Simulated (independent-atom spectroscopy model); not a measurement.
**K₂PbS₂O₈: electron backscattering and penetration**

Material: K₂PbS₂O₈, density 4.357 g/cm³ (from a cell in the Crystallography Open Database). Simulated by single-scattering Monte Carlo in a thick homogeneous target (6000 tracks per energy, so values carry statistical noise): Dirac partial-wave elastic cross sections of free atoms and continuous slowing down by the Joy-Luo formula, without straggling or secondary electrons. Tracks are followed down to 3 % of the beam energy or 100 eV, whichever is larger.

Beam tilt 30° from the normal.

| beam (keV) | backscatter coefficient | mean exit energy / beam energy | depth holding 99 % of tracks (nm) | median deposition depth (nm) | radius holding 90 % of exits (nm) |
| --- | --- | --- | --- | --- | --- |
| 2 | 0.30 | 0.68 | 55 | 17 | 30 |
| 5 | 0.32 | 0.69 | 220 | 68 | 120 |
| 7 | 0.33 | 0.70 | 370 | 110 | 210 |

Run: 0.49 s of CPU time on 1 thread of Intel(R) Xeon(R) Processor @ 2.60GHz (shared host), peak memory 0.87 GiB.
